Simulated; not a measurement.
With DFT-LDA with PAW potentials, BaTiO3 in the orthorhombic phase (Amm2; Ba on 2a, Ti on 2b, O on 4e, O on 2a) relaxes to a = 3.924 Å, b = 5.588 Å, c = 5.598 Å. Ba has 12 nearest neighbours from 2.73 Å (cuboctahedral). Its formation energy from the elements is -3.33 eV/atom, with no fitted shifts.

It is gapped at this level: 2.03 eV (indirect). Electrons at the band edge weigh 0.42, 0.69, 1.00 mₑ (principal values). The hole mass is 0.81, 1.4, 2.6 mₑ (principal values).

The bulk modulus is 149 GPa. Born charges are Ba +2.79, Ti +6.71, O -3.26 to -3.12 e. Without the LO–TO term the highest mode at Γ lies at 15.30 THz.

This is a known low-temperature phase of the composition, computed here at zero pressure and temperature. The LDA relaxation kept the symmetry of its start. At this level the phase is dynamically unstable (imaginary phonons). The run is not spin-polarised. The references are the lowest solids computed at this level, not always the standard phases (solids in place of the gases). Spin–orbit coupling is left out wherever it is not named.

Potentials: the earlier of the program's two PAW sets. The files were generated under PBE; for other functionals the program regenerates the frozen cores, and for LDA and PBEsol the local potential too.
